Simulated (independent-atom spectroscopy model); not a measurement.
## X-ray reflectivity of ZrO₂ / Sc / GaP / Au / GaN

Calculated: specular X-ray reflectivity by Parratt recursion with Névot-Croce roughness and Henke factors; no beam divergence or background; θ is the grazing angle of incidence, not 2θ. Photon energy 8047.8 eV; layers from the top.

| layer | density (g/cm³) | thickness (nm) | roughness of its top (nm) |
| --- | --- | --- | --- |
| ZrO₂ | 4.94 | 20.9 | 0.31 |
| Sc | 2.87 | 42.5 | 0.19 |
| GaP | 3.89 | 6.75 | 0.42 |
| Au | 19.29 | 48.8 | 0.5 |
| GaN | 6.15 | substrate | 0.37 |

```csv
θ (°),log₁₀ R
0.06,-0.01
0.07,-0.01
0.08,-0.01
0.09,-0.01
0.1,-0.01
0.11,-0.01
0.12,-0.02
0.13,-0.02
0.14,-0.02
0.15,-0.02
0.16,-0.02
0.17,-0.02
0.18,-0.03
0.19,-0.03
0.2,-0.03
0.21,-0.03
0.22,-0.04
0.23,-0.04
0.24,-0.05
0.25,-0.06
0.26,-0.06
0.27,-0.08
0.28,-0.12
0.29,-0.12
0.3,-0.13
0.31,-0.20
0.32,-0.53
0.33,-0.43
0.34,-0.33
0.35,-0.55
0.36,-1.44
0.37,-0.71
0.38,-0.49
0.39,-0.69
0.4,-1.11
0.41,-0.59
0.42,-0.39
0.43,-0.42
0.44,-0.67
0.45,-0.97
0.46,-0.60
0.47,-0.45
0.48,-0.48
0.49,-0.65
0.5,-0.76
0.51,-0.63
0.52,-0.56
0.53,-0.65
0.54,-0.83
0.55,-0.86
0.56,-0.75
0.57,-0.74
0.58,-0.90
0.59,-1.25
0.6,-1.52
0.61,-1.26
0.62,-1.07
0.63,-1.06
0.64,-1.23
0.65,-1.62
```

The reflectivity stays below one half from 0.32° on. Away from its ends the grid shows 7 minima deeper than 0.02 in log₁₀ R, and log₁₀ R is -1.6 at 0.65°. Above the critical angle this step would barely resolve the fastest fringes.
